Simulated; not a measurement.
Clean, relaxed (100) surface of Re, space group Fm-3m (No. 225) (top face towards +c; atoms held fixed, by place in the list: 1, 2):

```yaml
crystal:
  lattice:
    - [2.74397, 0.00000, 0.00000]
    - [0.00000, 2.74397, 0.00000]
    - [0.00000, 0.00000, 22.82083]
  atoms:
    - { symbol: Re, position: [0.50000, 0.50000, 0.37247] }
    - { symbol: Re, position: [0.00000, 0.00000, 0.45749] }
    - { symbol: Re, position: [0.50000, 0.50000, 0.54175] }
    - { symbol: Re, position: [0.00000, 0.00000, 0.62265] }
```

Computed with DFT PBEsol, scalar-relativistic, plane waves, PAW. Cutoff 420 eV; k points 10×10×1 on the computed 4-atom cell (Γ-centred); Gaussian smearing, width 0.10 eV; no spin polarisation. The cell repeats along c with a dipole correction in the vacuum.

CH is put at the top (Re) at (0.00, 0.00) site, one adsorbate per 7.5 Å², and relaxed. The adsorption energy is E(slab + adsorbate) − E(slab) − E(free adsorbate, spin-polarised where open-shell). Heights count from the highest slab atom after relaxation. Bonded neighbours lie within 1.25 times the sum of covalent radii (1.35 for H) and, on that scale, within 12 % of the closest. With the adsorbate the cell is lengthened along c to keep the vacuum.

Question: How strongly does it bind, and where does its anchoring atom end?

Answer: -6.11 eV; at (0.00, 0.00), 1 bonded neighbour (Re).

Question: How high does its anchoring atom sit over the highest slab atom, and what is the shortest contact with the surface?

Answer: 1.81 Å; C–Re 1.81 Å.

Question: The clean face has a work function of 4.84 eV. How does the adsorbate change it?

Answer: By -2.30 eV.

Question: Does the adsorbate stay in one piece?

Answer: Yes.

Each end is the local minimum or symmetric point that its start leads to. This isn't the usual crystal structure of Re. The slab is only 5.8 Å thick, so the energies aren't converged with thickness.

The adsorbed runs have no spin polarisation, so weakly bound open-shell ends lie too high.

Wall times, where recorded: PBEsol cell relaxation, 21 s; PBEsol relaxation (5 runs, 2 to 6 atoms), 30 s to 2.2 min each. They ran on one thread of Intel Xeon 6975P-C (Granite Rapids) or Intel Xeon at 2.5 GHz (Skylake/Cascade Lake), where recorded. Each time covers all that its run computed. Some hosts were shared with other jobs. The program was a development build.
